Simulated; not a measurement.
ScBi (rock salt, Fm-3m) at seven volumes, PBEsol (plane waves, PAW), scaled uniformly. One row is withheld.

| V (Å³/atom) | P (GPa) |
|---|---|
| 23.844 | 7.41 |
| 24.630 | ? |
| 25.416 | 2.09 |
| 26.202 | 0.00 |
| 26.988 | -1.79 |
| 27.774 | -3.32 |
| 28.560 | -4.63 |

### Question
Fit the shown pressures and predict the withheld one.

### Answer
P = (3/2)B₀(x^(7/2) − x^(5/2))[1 + (3/4)(B′ − 4)(x − 1)] with x = (V₀/V)^(2/3). Least squares on the six rows gives V₀ = 26.202 Å³/atom, B₀ = 64.4 GPa, B′ = 4.21. At V = 24.630, x = 1.0421 and P = 4.54 GPa. The run itself gave 4.54 GPa.

The workflow started from a Materials Project entry (that database holds measured and hypothetical structures alike); the Crystallography Open Database copy checked does not list it. Its standing as an ambient phase is unchecked. The cell was relaxed with PBEsol under the symmetry of its start; of distortions, only those at the zone centre were tested. The run is not spin-polarised. Scalar-relativistic: spin–orbit coupling is off unless named, which matters more the heavier the elements.

Potentials: the later of the program's two PAW sets.
